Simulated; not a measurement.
An input:

Input:
```yaml
crystal:
  lattice:
    - [2.8460164426, 0.0, 0.0]
    - [-1.4230082213, 2.4647225389, 0.0]
    - [0.0, 0.0, 2.7669325774]
  atoms:
    - { symbol: Ag, position: [0.0, 0.0, 0.0] }
kpoints:
  mp_grid: { grid: [16, 16, 15] }
basis: { xc_grid: 2 }
hamiltonian:
  xc: pbe
  pseudopotentials: { kind: paw }
scf:
  occupations: { method: gaussian, width: 0.1 }
relax:
  f_tol: 0.01
  max_steps: 60
  cell: { stress_tol: 0.015 }
output: { eigenvalues: true }
```

### Question
How many symmetry operations and irreducible k-points will the run report?

### Answer
24 operations, 240 of 3840 k-points.

### Question
With a cutoff of 420 eV, how many plane waves at Γ?

### Answer
405.

It took roughly 17 core-seconds on shared server cores.

Space group P6/mmm (simple hexagonal). The start of the workflow was typed in or built on a structure type; neither database checked (COD, Materials Project) lists it. It is not the phase usual at ambient conditions (space group No. 225). Symmetry was held in the PBE relaxation; whether a distortion lowers the energy is not shown. The run is not spin-polarised.

Potentials: the later of the program's two PAW sets.

The program is a plane-wave DFT code.
